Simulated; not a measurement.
TlI (CsCl type, Pm-3m) at seven volumes, PBE in a plane-wave PAW code, scaled uniformly. One row is withheld.

```json
[
 {"V (Å³/atom)": "35.808", "P (GPa)": "1.99"},
 {"V (Å³/atom)": "36.988", "P (GPa)": "1.20"},
 {"V (Å³/atom)": "38.169", "P (GPa)": "0.55"},
 {"V (Å³/atom)": "39.349", "P (GPa)": "0.00"},
 {"V (Å³/atom)": "40.530", "P (GPa)": "-0.45"},
 {"V (Å³/atom)": "41.710", "P (GPa)": "?"},
 {"V (Å³/atom)": "42.891", "P (GPa)": "-1.14"}
]
```

Question: Fit the shown pressures and predict the withheld one.

Answer: P = (3/2)B₀(x^(7/2) − x^(5/2))[1 + (3/4)(B′ − 4)(x − 1)] with x = (V₀/V)^(2/3). Least squares on the six rows gives V₀ = 39.355 Å³/atom, B₀ = 16.5 GPa, B′ = 5.14. At V = 41.710, x = 0.9620 and P = -0.83 GPa. The run itself gave -0.83 GPa.

The first step of the workflow began from a Materials Project structure, measured or hypothetical; the Crystallography Open Database files this formula in space group No. 221, but the cells were not matched. Its standing as an ambient phase is unchecked. The cell was relaxed with PBE under the symmetry of its start; its stability against distortions is not shown here. Scalar-relativistic: spin–orbit coupling is off unless named, which matters more the heavier the elements.

Potentials: the later of the program's two PAW sets.
